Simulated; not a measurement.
With PBEsol (plane waves, PAW), Os in the bcc (W type) structure (Im-3m) relaxes to a = 3.062 Å.

Electronic character: metallic (no gap). Gap from PBEsol with spin–orbit coupling: none (metallic).

The bulk modulus is 384 GPa. The relaxed-ion elastic constants in GPa are C11 = 15.7, C12 = 568, C44 = 260.

The start of the workflow was typed in or built on a structure type; neither database checked (COD, Materials Project) lists it. It is not the phase usual at ambient conditions (space group No. 194). The PBEsol relaxation kept the symmetry of its start. At this level the phase is mechanically unstable. No spin polarisation was allowed. As this level gives no gap, shear constants depend on the k-mesh and smearing (Fermi–Dirac, 0.1 eV here). Spin–orbit coupling is left out wherever it is not named.

Potentials: the earlier of the program's two PAW sets. The files were generated under PBE; for other functionals the program regenerates the frozen cores, and for LDA and PBEsol the local potential too.
